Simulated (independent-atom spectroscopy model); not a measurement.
# X-ray reflectivity of HfO₂ / GaN

Simulated: specular X-ray reflectivity by Parratt recursion with Névot-Croce roughness and Henke factors; no beam divergence or background; θ is the grazing angle of incidence, not 2θ. Photon energy 8047.8 eV; layers from the top.

```tsv
layer	density (g/cm³)	thickness (nm)	roughness of its top (nm)
HfO₂	9.24	6.36	0.26
GaN	6.15	substrate	0.6
```

(θ (°), log₁₀ R): (0.100, -0.02), (0.150, -0.02), (0.200, -0.03), (0.250, -0.05), (0.300, -0.07), (0.350, -0.31), (0.400, -0.60), (0.450, -0.85), (0.500, -1.09), (0.550, -1.34), (0.600, -1.60), (0.650, -1.88), (0.700, -2.16), (0.750, -2.41), (0.800, -2.60), (0.850, -2.69), (0.900, -2.72), (0.950, -2.73), (1.000, -2.76), (1.050, -2.80), (1.100, -2.87), (1.150, -2.97), (1.200, -3.08), (1.250, -3.21), (1.300, -3.36), (1.350, -3.50), (1.400, -3.62), (1.450, -3.71), (1.500, -3.76), (1.550, -3.78), (1.600, -3.80), (1.650, -3.81), (1.700, -3.84), (1.750, -3.89), (1.800, -3.95), (1.850, -4.02), (1.900, -4.10), (1.950, -4.19), (2.000, -4.28), (2.050, -4.37), (2.100, -4.43), (2.150, -4.49), (2.200, -4.53), (2.250, -4.56), (2.300, -4.59), (2.350, -4.62), (2.400, -4.66), (2.450, -4.70), (2.500, -4.76), (2.550, -4.81), (2.600, -4.88), (2.650, -4.94), (2.700, -5.00), (2.750, -5.05), (2.800, -5.11), (2.850, -5.15), (2.900, -5.19), (2.950, -5.23), (3.000, -5.27), (3.050, -5.31)

The reflectivity stays below one half from 0.35° on. Away from its ends the grid shows no minima deeper than 0.02 in log₁₀ R, and log₁₀ R is -5.3 at 3.05°.
